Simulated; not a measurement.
Input:

Input:
```yaml
crystal:
  lattice:
    - [3.9901292769, 0.0, 0.0]
    - [0.0, 3.9901292769, 0.0]
    - [0.0, 0.0, 3.9901292769]
  atoms:
    - { symbol: K, position: [0.0, 0.0, 0.0] }
    - { symbol: Ta, position: [0.5, 0.5, 0.5] }
    - { symbol: O, position: [0.0, 0.5, 0.5] }
    - { symbol: O, position: [0.5, 0.5, 0.0] }
    - { symbol: O, position: [0.5, 0.0, 0.5] }
kpoints:
  mp_grid: { grid: [7, 7, 7] }
  band_path:
    path:
      - [[0.0, 0.0, 0.0], [0.0, 0.5, 0.0], [0.5, 0.5, 0.0], [0.0, 0.0, 0.0], [0.5, 0.5, 0.5], [0.0, 0.5, 0.0]]  # Γ-X-M-Γ-R-X
      - [[0.5, 0.5, 0.5], [0.5, 0.5, 0.0]]  # R-M
      - [VBM, CBM]
    npoints: 18
hamiltonian:
  xc: r2scan
  pseudopotentials: { kind: paw }
scf:
  n_extra_bands: 10
  convergence: { dr2_threshold: 0.0000000001 }
  occupations: { method: fixed }
checkpoint: { write: static.run }
output:
  forces: true
  stress: true
  eigenvalues: true
  cutoff_correction: 700 eV
  dos:
    e_range: [-15.0, 12.0]
    de: 0.05
    nscf_kmesh: { grid: [11, 11, 11] }
    projected: { site_lists: { cell: [K, O, Ta] } }
```

Output (shortened):

```
Pseudopotential: K, paw, valence charge 9
Pseudopotential: Ta, paw, valence charge 13
Pseudopotential: O, paw, valence charge 6
Functional definition: r2SCAN
Crystal: 5 atoms, lattice volume = 63.527 Å³
Basis set: ecut = 500 eV, 1575 PW (Γ), exchange–correlation on 120×120×120 points (64 copies of the dense FFT grid, shifted against one another)
Bands: 30, of which v1, the nominal top of the filled ones, is band 20 counted from 1 (19 counted from 0)
Symmetry: 48 space group operations
Space group: Pm-3m (ITA 221), of the structure as read, at distance tolerance 4.0e-5 Å
k-points: 20 of 343
SCF iter   1: F=—  HF=-13199.318348 eV  |F-HF|=—  |Δ(HF+E_count)|=         —  Δρ=1.01e-2  dr2=7.56e-2  dr2_τ=2.48e-1  ethr=1.77e-3  ⟨swp⟩=5.0  Hψ=2457  notcnv=0  defer=150
preconditioner: auto → Resta (q_TF=auto, 2.526 Å⁻¹)
SCF iter   2: F=—  HF=-13199.386277 eV  |F-HF|=—  |Δ(HF+E_count)|=   6.79e-2  Δρ=5.21e-3  dr2=6.24e-3  dr2_τ=3.96e-3  ethr=1.89e-4  ⟨swp⟩=2.3  Hψ=1120  notcnv=0  defer=150
SCF iter   3: F=—  HF=-13199.386583 eV  |F-HF|=—  |Δ(HF+E_count)|=   3.06e-4  Δρ=2.19e-3  dr2=1.80e-3  dr2_τ=1.95e-4  ethr=1.56e-5  ⟨swp⟩=3.0  Hψ=867  notcnv=0  defer=153
SCF iter   4: F=—  HF=-13199.386544 eV  |F-HF|=—  |Δ(HF+E_count)|=   3.90e-5  Δρ=3.12e-4  dr2=3.85e-5  dr2_τ=6.22e-6  ethr=4.49e-6  ⟨swp⟩=2.4  Hψ=820  notcnv=0  defer=153
SCF iter   5: F=—  HF=-13199.386553 eV  |F-HF|=—  |Δ(HF+E_count)|=   9.28e-6  Δρ=9.66e-5  dr2=7.09e-6  dr2_τ=5.32e-7  ethr=9.64e-8  ⟨swp⟩=2.4  Hψ=876  notcnv=0  defer=85
SCF iter   6: F=—  HF=-13199.386553 eV  |F-HF|=—  |Δ(HF+E_count)|=   4.43e-7  Δρ=1.37e-5  dr2=1.06e-7  dr2_τ=1.57e-8  ethr=1.77e-8  ⟨swp⟩=2.5  Hψ=789  notcnv=0  defer=80
SCF iter   7: F=—  HF=-13199.386555 eV  |F-HF|=—  |Δ(HF+E_count)|=   2.44e-6  Δρ=4.24e-6  dr2=1.03e-8  dr2_τ=9.35e-10  ethr=2.65e-10  ⟨swp⟩=2.1  Hψ=781  notcnv=0  defer=80
SCF iter   8: F=—  HF=-13199.386555 eV  |F-HF|=—  |Δ(HF+E_count)|=   2.38e-9  Δρ=8.32e-7  dr2=4.58e-10  dr2_τ=1.97e-11  ethr=2.57e-11  ⟨swp⟩=2.4  Hψ=758  notcnv=0  defer=80
SCF iter   9: F=-13199.386555 eV  HF=-13199.386555 eV  |F-HF|=2.18e-11  |Δ(HF+E_count)|=  9.09e-12  Δρ=1.67e-7  dr2=2.15e-11  dr2_τ=6.69e-13  ethr=1.00e-12  ⟨swp⟩=10.2  Hψ=3125  notcnv=0
SCF 1 converged in 9 iterations: F = -13199.386555 eV  dr2 = 2.15e-11
NSCF: frozen V_eff on 20 k-points
NSCF: frozen V_eff on 20 k-points
NSCF: frozen V_eff on 20 k-points
NSCF: frozen V_eff on 20 k-points
NSCF: frozen V_eff on 4 k-points
NSCF: frozen V_eff on 6 k-points
NSCF: frozen V_eff on 6 k-points
NSCF: frozen V_eff on 6 k-points
NSCF: frozen V_eff on 6 k-points
NSCF: frozen V_eff on 3 k-points
NSCF: frozen V_eff on 129 k-points
NSCF: frozen V_eff on 56 k-points
SCF converged after 9 iterations
Free energy (F): -13199.386555 eV
Harris-Foulkes:  -13199.386555 eV  (|F-HF|=2.18e-11)
Internal energy: -13199.386555 eV  (E = F + TS)
E sigma→0 (E₀):  -13199.386555 eV
Estimated correction to a cutoff of 700 eV: -0.016410 eV
Fermi energy:    8.320340 eV
--- Per-component energies (eV) ---
  E_band       = -289.445854
  E_kinetic    = 1149.443648
  E_local      = -2224.247414  (includes V_loc(G=0)·N_el)
  E_nonlocal   = 168.537027
  E_hartree    = 778.756870
  E_xc         = -559.901158
  E_vxc        = -726.490249  (∫ρ·V_xc dr)
  E_paw        = -9690.886410  (= ΣΔE_a)
  E_vpaw       = -256.488957  (= ΣTr[D̂ρ^β])
  E_aug_tail   = 0.003109  (compensation charges beyond the density's cutoff)
  E_vtau       = 42.283191  (kinetic-family band-sum trace: ∫τ·v_τ [+ j·A + Jᵃ·Aᵃ] dr)
  E_ewald      = -2820.043938
  E_core_change = -1.048288  (= ΣΔE_core)
  E_smearing   =  0.000000  (= −TS)
  E_closure    =  0.000000  (closes the sum)
  Σ components = -13199.386555   (vs F -13199.386555, Δ=0.00e0)
  [band-id]    e_kinetic+e_local+e_nonlocal+2·e_hartree+e_vxc+e_vpaw+e_augmentation_tail+e_vtau = -289.445906   (vs E_band -289.445854, Δ=-5.11e-5)
--- Forces (eV/Å), atoms counted from 1 ---
  atom   1  K      0.00000000     0.00000000     0.00000000
  atom   2  Ta     0.00000000     0.00000000     0.00000000
  atom   3  O      0.00000000     0.00000000     0.00000000
  atom   4  O      0.00000000     0.00000000     0.00000000
  atom   5  O      0.00000000     0.00000000     0.00000000
  max |Σ_I F_I| component: 0.0 eV/Å
--- Stress (GPa, compression-positive) ---
        0.008444       0.000000       0.000000
        0.000000       0.008444       0.000000
        0.000000       0.000000       0.008444
  P = ⅓ Tr σ = 0.0084 GPa (0.084 kbar)
--- Band table (eV; the first three rows and the last of 20) ---
  k-point 0: bands = ["-60.9562", "-26.7614", "-26.7614", "-26.7614", "-19.9771", "-10.1371", "-9.4792", "-9.4792", "-2.7631", "-2.7631", "-2.7631", "5.8985", "5.8985", "5.8985", "7.2962", "7.2962", "7.2962", "7.7409", "7.7409", "7.7409", "11.0062", …
  k-point 1: bands = ["-60.9562", "-26.7804", "-26.7607", "-26.7607", "-19.9720", "-10.0810", "-9.4753", "-9.3638", "-2.7556", "-2.7556", "-2.7382", "5.3951", "5.8797", "5.8797", "7.0127", "7.0127", "7.2035", "7.2064", "7.6452", "7.6452", "11.0338", …
  k-point 2: bands = ["-60.9560", "-26.8225", "-26.7592", "-26.7592", "-19.9604", "-10.0331", "-9.4662", "-8.9908", "-2.7386", "-2.7386", "-2.6815", "4.0650", "5.8423", "5.8423", "6.4571", "6.4571", "6.5820", "7.0148", "7.5600", "7.5600", "11.0973", …
  k-point 19: bands = ["-60.9549", "-26.8474", "-26.8473", "-26.8473", "-19.9231", "-8.6358", "-8.5817", "-8.5817", "-2.9903", "-2.9903", "-2.9500", "3.0004", "3.0004", "3.0122", "4.4354", "4.5181", "4.5181", "8.2691", "8.2691", "8.3203", "15.0448", …
```

Cost: roughly 30 core-seconds on shared cores.

The r²SCAN relaxation kept the symmetry of its start. No spin polarisation was allowed. Spin–orbit coupling is left out wherever it is not named.

Potentials: the later of the program's two PAW sets.

The program is a plane-wave DFT code.
